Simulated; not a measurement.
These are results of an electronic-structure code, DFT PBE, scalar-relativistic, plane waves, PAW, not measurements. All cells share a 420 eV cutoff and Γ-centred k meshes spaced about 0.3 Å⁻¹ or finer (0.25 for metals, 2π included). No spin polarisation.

A search for Sn₃Te₂ relaxed 21 candidates briefly (structure types from databases with the species swapped, cells proposed by chemical analogy and random cells on Wyckoff sites, of up to 10 atoms) and refined the best few, then tested the leader with random kicks.

The zero of energy is the elements' standard structures at the same level; no fitted shifts are applied. The references include grey tin.

Question: What did the search find?

Answer: Space group C2/m (No. 12), monoclinic, a = 6.324 Å, b = 6.316 Å, c = 16.310 Å, β = 100.9°. Around Sn on a site of symmetry m lie 6 Te at 3.14–3.24 Å; Sn on a second site of symmetry m is surrounded by 1 Sn at 3.10 Å and 5 Te at 3.14–3.32 Å; Sn on a site of symmetry 2/m is surrounded by 6 Sn at 3.10–3.16 Å; Sn on a second site of symmetry 2/m is surrounded by 4 Sn at 3.16 Å and 2 Te at 3.21 Å; Te on its first site is surrounded by 6 Sn at 3.14–3.24 Å; 1 more site not described. It came from a cell proposed by chemical analogy (P4/nmm), after a further fall when its atoms were moved at random. Its energy over the elements is −0.19 eV/atom, and it has no gap on the mesh. Its phonons weren't computed. With its atoms moved at random it came back. 1 other screened cell within 0.15 eV/atom of the leader went unrefined.

```xyz
10
Lattice="3.1622 -3.1581 0.0000 3.1622 3.1581 0.0000 -3.0895 0.0000 16.0145" Properties=species:S:1:pos:R:3 pbc="T T T"
Sn    4.7691    0.0000    1.5574
Sn    1.6505    0.0000   11.1102
Sn   -1.5343    0.0000   14.4571
Sn    1.5844    0.0000    4.9043
Sn    1.6174    0.0000    8.0072
Sn   -1.5447    0.0000    8.0072
Te    4.7659    0.0000    4.7996
Te    1.6436    0.0000   14.4299
Te   -1.5310    0.0000   11.2148
Te    1.5912    0.0000    1.5846
```

It is the lowest that this search found, not a proven ground state; larger cells weren't tried, and a mixture of other phases may lie lower. Spin–orbit coupling, which can matter for Te, is left out. The reference form of Te is held partly by dispersion forces, which this level lacks. The runs of the search kept here took about 190 CPU minutes on AMD EPYC 9R45 96-Core Processor (Zen 5), a shared host. Some candidate types were left out of the draw beforehand, so a known form may be missing.
